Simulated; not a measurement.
Crystals of one structure type (CsCl type), relaxed and computed with PBE (plane waves, PAW).

| crystal | a (Å) | ΔH_f (eV/atom) | B₀ by P(V) fit (GPa) |
|---|---|---|---|
| BeSe | 3.103 | 0.55 | 76.3 |
| MoP | 3.003 | -0.37 | 234 |
| ZrSe | 3.358 | -1.14 | 121 |
| MoSe | ? | ? | ? |
| MoPd | 3.159 | 0.46 | 212 |
| TeMo | 3.335 | 0.35 | 155 |
| MoW | 3.172 | -0.01 | 280 |

Question: What belongs in the gaps?

Answer: 
- MoSe, a (Å): 3.146
- MoSe, ΔH_f (eV/atom): 0.10
- MoSe, B₀ by P(V) fit (GPa): 182

Constructed cells (a structure type filled with these elements, in neither database checked): BeSe, CsCl type; MoP, CsCl type; ZrSe, CsCl type; MoSe, CsCl type. Typed or built starts, not in the databases checked: MoPd, CsCl type; TeMo, CsCl type; MoW, CsCl type. All cells were relaxed under the symmetry of their starts (and spin orders); stability against distortions was not tested throughout. Rows with no word on spin ran without spin polarisation. Scalar-relativistic: spin–orbit coupling is off unless named, which matters more the heavier the elements.

Potentials: the earlier of the program's two PAW sets.

Formation energies count from the lowest solids of the elements computed at the same level, not from gases.
